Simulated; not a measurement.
Is this K₃Pb stable against decomposition?

Computed with DFT PBE, scalar-relativistic, plane waves, PAW. Settings: cutoff 420 eV, Γ-centred meshes spaced at most about 0.3 Å⁻¹, and about 0.25 Å⁻¹ or finer for metals (2π included), Gaussian smearing. No spin polarisation.

The zero of energy is the elements' standard structures at the same level; no fitted shifts are applied.

These are static total energies at zero pressure. These runs have no spin–orbit coupling, which can matter for Pb.

The competitors are the elements and 4 reference phases of this chemical system (from databases or known types: K5Pb24, KPb, KPb2, KPb3), relaxed at the same level; some compounds that the Crystallography Open Database lists (K4Pb9) aren't among them, so the margin is a lower bound.

The candidate was reached from: random cell.

```cif
data_structure
_symmetry_space_group_name_H-M 'Fm-3m'
_symmetry_Int_Tables_number 225
_cell_length_a 9.0430
_cell_length_b 9.0430
_cell_length_c 9.0430
_cell_angle_alpha 90.000
_cell_angle_beta 90.000
_cell_angle_gamma 90.000
_cell_volume 739.50
loop_
_atom_site_label
_atom_site_type_symbol
_atom_site_symmetry_multiplicity
_atom_site_Wyckoff_symbol
_atom_site_fract_x
_atom_site_fract_y
_atom_site_fract_z
_atom_site_occupancy
K1 K 8 c 0.25000 0.75000 0.75000 1
K2 K 4 b 0.50000 0.00000 0.00000 1
Pb1 Pb 4 a 0.00000 0.00000 0.00000 1
```

Question: Is it stable, and against what?

Answer: Not stable. Its formation energy is -0.035 eV/atom. The lowest competing mixture at this composition is this:

```tsv
phase	space group	source	share of atoms	ΔE_f (eV/atom)
K	-	element	0.5000	-0.0013
KPb	I4_1/acd (No. 142)	Materials Project	0.5000	-0.244
```

The lowest database cell of K (-0.0013) lies slightly below the reference, hence the non-zero entry.

The mixture lies at -0.123 eV/atom, and the candidate lies at least 88 meV/atom above it. The candidate matches no cell in the subsets of the Crystallography Open Database and the Materials Project at hand. Checks: no imaginary mode at Γ (other wave vectors untested). It has the BiF3 (D0_3) type.
